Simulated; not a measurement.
## From formation energies to a reaction energy: MgCdS2

Level of theory: DFT PBE, scalar-relativistic, plane waves, PAW. All cells share a 420 eV cutoff and Γ-centred k meshes spaced at most about 0.3 Å⁻¹ (about 0.25 or finer for metals, 2π included). No spin polarisation.

Energies over the elements count from the elements' standard structures at the same level, with no fitted energy shifts.

Temperature and zero-point effects are left out. No dispersion correction is applied, so the spacing and binding between layers, chains or molecules are poorly described (MgCdS2 I4mm). The reference form of S is held partly by dispersion forces, which this level lacks.

A trial structure of MgCdS2 (reached from: random cell; relaxed: space group I4mm (No. 107), a = 5.077 Å, c = 11.789 Å) has a formation energy of -0.632 eV/atom. At its composition the lowest mixture among the elements and 16 reference phases computed alike (others may be missing) consists of these:

```
       phase         source  ΔE_f (eV/atom)
CdS (P6_3mc)            COD          -0.660
 MgS (Fm-3m)  textbook type          -1.444
```

Question: Write the balanced decomposition and find its energy per atom, per formula unit and per mole of formula units.

Answer: Balancing Mg, Cd and S gives MgCdS2 → CdS + MgS. The left side holds 4 atoms, and the products take 2/4 (CdS) and 2/4 (MgS) of them. The mixture therefore lies at 2/4 × (-0.660) + 2/4 × (-1.444) = -1.052 eV/atom. The reaction energy is -1.052 − (-0.632) = -0.420 eV/atom. Times 4 atoms that is -1.680 eV per MgCdS2, and times 96.485 it is -162 kJ per mole of MgCdS2. Decomposition is downhill, so the trial structure is unstable against this mixture.
